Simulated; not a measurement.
Q: ZrCl$_{4}$ in space group P2/c (No. 13; Zr on 2e, Cl on 4g, Cl on 4g) is relaxed with DFT-r²SCAN+D4 with PAW potentials. What lattice parameters of the conventional cell result?

A: a = 6.365 Å, b = 7.477 Å, c = 6.278 Å, β = 108.9°.

Q: Give the free coordinates with the occupied sites.

A: In one choice of origin and axes:

| atom | site | symmetry | x | y | z |
|---|---|---|---|---|---|
| Zr | 2e | 2 | 0.0000 | 0.1697 | 0.2500 |
| Cl | 4g | 1 | 0.2557 | 0.3664 | 0.4810 |
| Cl | 4g | 1 | 0.2269 | 0.1062 | 0.9994 |

Q: Is it a metal or does it have a gap at this level?

A: A gap of 4.06 eV.

The first step of the workflow began from a Materials Project structure, measured or hypothetical; the Crystallography Open Database files this formula in space group No. 13, but the cells were not matched. Whether it is the stable phase at ambient conditions was not checked. The cell was relaxed with r²SCAN+D4 under the symmetry of its start; whether a distortion lowers the energy is not shown. The run is not spin-polarised. Spin–orbit coupling is left out wherever it is not named.

Potentials: the earlier of the program's two PAW sets. The files were generated under PBE; for other functionals the program regenerates the frozen cores, and for LDA and PBEsol the local potential too.
